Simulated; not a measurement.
Suppose Ni4Ru takes space group Cmmm (No. 65), with Ni on 4i and 4f; Ru on 2b.

Method: DFT PBE, scalar-relativistic, plane waves, PAW. Cutoff 420 eV, Γ-centred mesh, Gaussian smearing, collinear spin.

Formation energies are uncorrected and refer to the elements' standard structures at the same level.

Question: Give the relaxed lattice parameters and positions.

Answer:

Space group Cmmm (No. 65). a = 4.667 Å, b = 7.138 Å, c = 3.892 Å, α = 90.00°, β = 90.00°, γ = 90.00°
| atom | site | symmetry | x | y | z |
| --- | --- | --- | --- | --- | --- |
| Ni | 4i | m2m | 0.5000 | 0.3430 | 0.0000 |
| Ni | 4f | ..2/m | 0.2500 | 0.2500 | 0.5000 |
| Ru | 2b | mmm | 0.5000 | 0.0000 | 0.0000 |

Ni on a site of symmetry m2m is surrounded by 5 Ni at 2.24–2.36 Å, 3 Ru at 2.45–2.59 Å and 2 Ni at 2.68 Å; Ni on a site of symmetry 2/m is surrounded by 6 Ni at 2.33–2.36 Å and 4 Ru at 2.89 Å; Ru has 6 Ni at 2.45–2.59 Å and 8 Ni at 2.89 Å. Another local minimum with the same sites may exist.

Question: And its energy and gap?

Answer: The energy over the elements is +0.48 eV/atom. The gap on the 10×10×10 mesh of the 5-atom cell is 0 eV (a metal), the net moment per atom is 0.78 μB and the moment by site is Ni 0.6 (×2), 0.8 (×2); Ru 1.1 μB. The separate elements lie lower, so it is unstable against them.

The last run used collinear spin and Gaussian smearing of 0.10 eV. Another magnetic order may lie lower. A structure relaxed within its symmetry needn't be a true minimum. Site moments count only spheres around the atoms; the net moment includes the space between them.

Wall times with 5 atoms in the input, where recorded: PBE single point, 15 s; PBE cell relaxation (2 runs), 2 to 5.3 min each. They ran on 4 threads of Intel Xeon at 2.7 GHz. Launch command: `dft run input.yaml --threads 4 --pin off --max-ram 8192MiB --backend cpu --events-out ev --progress --plain --runs-dir out`. Each time covers all that its run computed. The hosts were shared, and the program was a development build.
